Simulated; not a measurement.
Formation energy of AcBr₂ in the MoSi2-type structure

Method: PBEsol, scalar-relativistic; no spin polarisation; PAW, 600 eV, Γ-centred 12×12×12 mesh, 0.05 eV Gaussian smearing; PAW files: the program's generated set soft_2.

The start was a prototype's sites filled with these elements, not a measured cell.

Symmetry: I4/mmm, No. 139, tetragonal system. Conventional cell: a = 3.807 Å, b = 3.807 Å, c = 12.908 Å, α = 90.00°, β = 90.00°, γ = 90.00°. Ac (site symmetry 4/mmm) has 8 Br at 3.21 Å as nearest neighbours. Br (site symmetry 4mm) has 4 Ac at 3.21 Å and 1 Br at 3.50 Å as nearest neighbours. (Neighbours are counted to 15 % beyond the shortest distance.)

The elements were computed in their standard states with the same datasets, cutoff and functional (metals past bismuth relaxed, though not below 94.5 % of their measured volumes, the rest of the way estimated from pressure and bulk modulus). Total energies depend on the potentials used, so only differences within one code and one set of settings carry meaning.

Energy of the relaxed cell (3 atoms, smearing extrapolated to zero): -21336.633 eV. Elements, in eV/atom: Ac -15858.377, Br -2736.474.

Problem. What is the formation energy?

Solution. [-21336.633 − (1 × -15858.377 + 2 × -2736.474)] / 3 = -1.77 eV/atom, or -171 kJ per mole of atoms.

The value is for 0 K, without zero-point energy. Uncorrected semilocal values for oxides, chalcogenides and halides often miss by tenths of an eV an atom. A negative value shows stability against the elements alone, not against other compounds or structures.

With 35 valence electrons in the calculation's cell and no magnetic order, the bands, two electrons each, can't all be full or empty: band theory demands a metal. A formal count (Ac³⁺, Br⁻) leaves 1 electron a formula unit beyond the anions' closed shells. It goes into the bands above the anion p states, which fits the metal found.

Spin–orbit coupling, which matters for such heavy elements, is left out. Spin polarisation wasn't tried. The structure is layered, and this functional has no dispersion term, so the layers' spacing is poorly fixed, often too long, and so is what hangs on it.

Timing: the PBEsol single point behind this (3 atoms in its input) took 24 s on 4 threads (processor not recorded). The program was a development build.
